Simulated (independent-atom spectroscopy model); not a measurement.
**LaOF: X-ray fluorescence**

Material: LaOF, density 5.939 g/cm³ (from a cell in the Crystallography Open Database). Calculated with the Sherman equation for a thick sample under monochromatic light: primary fluorescence only, ideal detector. Only a fixed set of main lines is modelled (Kα, Kβ; from Sc Lℓ, Lη, Lα, Lβ1-4,6,15, Lγ1-3; from Gd Mα and Mβ, which are rough), and Siegbahn partners within 80 eV are merged at their weighted mean. Lines under 1 keV or 0.3 % are left out.

Conditions: 12 keV photons, incidence 90°, take-off 30° from the surface.

| energy (keV) | assignment | relative intensity | depth (μm) |
| --- | --- | --- | --- |
| 4.121 | La Lℓ | 3.0 | 2.1 |
| 4.529 | La Lη | 1.5 | 2.6 |
| 4.649 | La Lα1,2 | 100.0 | 2.7 |
| 5.042 | La Lβ1 | 67.3 | 3.2 |
| 5.062 | La Lβ4 | 11.4 | 3.2 |
| 5.143 | La Lβ3 | 18.0 | 3.4 |
| 5.212 | La Lβ6 | 1.1 | 3.4 |
| 5.384 | La Lβ2,15 | 22.2 | 3.7 |
| 5.792 | La Lγ1 | 6.4 | 1.8 |
| 6.069 | La Lγ2,3 | 3.2 | 1.5 |

The depth is the 1/e sampling depth of each line in this geometry.

No peak is listed for O, F: its lines are not excited, lie outside the range or fall under the cut.
